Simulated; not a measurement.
A starting guess for MgO:

```yaml
crystal:
  lattice:
    - [0.00000, 2.11435, 2.11435]
    - [2.11435, 0.00000, 2.11435]
    - [2.11435, 2.11435, 0.00000]
  atoms:
    - { symbol: O, position: [0.00000, 0.00000, 0.00000] }
    - { symbol: Mg, position: [0.50000, 0.50000, 0.50000] }
```

Q: What pressure does the unnamed program at the PBEsol level (PAW) find here?

A: -1.6 GPa.

Q: Cell and atoms are relaxed under the start's symmetry. What changes?

A: The volume shrinks by 1.0 % and the energy changes by -1 meV/atom; space group Fm-3m. Structure at the end of this first relaxation, on a 10×10×10 k-mesh:
```yaml
crystal:
  lattice:
    - [0.00000, 2.10707, 2.10707]
    - [2.10707, 0.00000, 2.10707]
    - [2.10707, 2.10707, 0.00000]
  atoms:
    - { symbol: O, position: [0.00000, 0.00000, 0.00000] }
    - { symbol: Mg, position: [0.50000, 0.50000, 0.50000] }
```

Symmetry was held in the PBEsol relaxation.

Potentials: the later of the program's two PAW sets.
